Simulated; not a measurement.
An input:

Input:
```yaml
crystal:
  lattice:
    - [3.1410005528, 0.0, 0.0]
    - [0.0, 3.1410005528, 0.0]
    - [0.0, 0.0, 3.1410005528]
  atoms:
    - { symbol: Pt, position: [0.0, 0.0, 0.0] }
    - { symbol: Ti, position: [0.5, 0.5, 0.5] }
kpoints:
  mp_grid: { grid: [13, 13, 13] }
  band_path:
    path:
      - [[0.0, 0.0, 0.0], [0.0, 0.5, 0.0], [0.5, 0.5, 0.0], [0.0, 0.0, 0.0], [0.5, 0.5, 0.5], [0.0, 0.5, 0.0]]  # Γ-X-M-Γ-R-X
      - [[0.5, 0.5, 0.5], [0.5, 0.5, 0.0]]  # R-M
    npoints: 18
basis: { xc_grid: 2 }
hamiltonian:
  xc: pbesol
  pseudopotentials: { kind: paw }
scf:
  n_extra_bands: 8
  convergence: { dr2_threshold: 0.0000000001 }
  occupations: { method: gaussian, width: 0.1 }
checkpoint: { write: metal.run }
output:
  forces: true
  stress: true
  eigenvalues: true
  cutoff_correction: 700 eV
  dos:
    e_range: [-15.0, 12.0]
    de: 0.05
    nscf_kmesh: { grid: [20, 20, 20] }
    projected: { site_lists: { cell: [Pt, Ti] } }
```

### Question
How many symmetry operations and irreducible k-points will the run report?

### Answer
48 operations, 84 of 2197 k-points.

### Question
With a cutoff of 420 eV, how many plane waves at Γ?

### Answer
619.

It took very roughly 18 core-seconds on shared server cores.

Space group Pm-3m (CsCl type). The workflow started from an entry of the Crystallography Open Database (COD). Its standing as an ambient phase is unchecked. Symmetry was held in the PBEsol relaxation. At this level the phase is mechanically unstable. The run is not spin-polarised. Scalar-relativistic: spin–orbit coupling is off unless named, which matters more the heavier the elements.

Potentials: the later of the program's two PAW sets.

The program is a plane-wave DFT code.
